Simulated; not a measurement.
A relaxed cell of BaS2 (C2/c (No. 15)), relaxed on a k-mesh at least as fine as the one used below. The numbers are results of PBE (plane waves to 420 eV, PAW, scalar-relativistic), not measurements. Γ-centred k-mesh 6×6×3 on the run's cell (coarser than for final values), Fermi–Dirac smearing 0.05 eV.

```
BaS2
1.0
    4.65890    -2.40332     0.00000
    4.65890     2.40332     0.00000
   -4.27146     0.00000     8.02889
Ba S
2 4
Direct
  0.13998   0.86002   0.75000
  0.86002   0.13998   0.25000
  0.48320   0.19539   0.47927
  0.51680   0.80461   0.52073
  0.80461   0.51680   0.02073
  0.19539   0.48320   0.97927
```

The atoms are displaced by (Å):

```
atom      ux      uy      uz
----  ------  ------  ------
Ba1   -0.007  -0.079  -0.016
Ba2   -0.179   0.155   0.036
S3     0.084  -0.020  -0.093
S4     0.041  -0.077   0.018
S5    -0.165  -0.007  -0.125
S6     0.114   0.054  -0.116
```

Q: What forces (eV/Å) and pressure result?

A: 
```
atom     Fx     Fy     Fz
----  -----  -----  -----
Ba1    0.31   0.27  -0.15
Ba2    0.63  -0.65  -0.71
S3    -1.29  -0.10   0.50
S4     0.56   0.62  -0.22
S5     1.33  -0.56   0.18
S6    -1.54   0.42   0.41
```

Pressure -0.8 GPa.

Q: Estimate the energy cost of the displacement in the harmonic approximation and compare with the calculation.

A: For a harmonic well ΔE = −½ Σ F·u = 0.439 eV a cell, or 73 meV/atom. The calculated energy relative to the undisplaced cell is +0.076 eV/atom, so the harmonic estimate holds well.

The relaxed cell holds bonded S–S pairs (2.13 Å). No spin polarisation in the result.

The run that gave the undisplaced cell could not lose the symmetry of its start; a randomly shaken copy of 6 atoms returns to this structure.
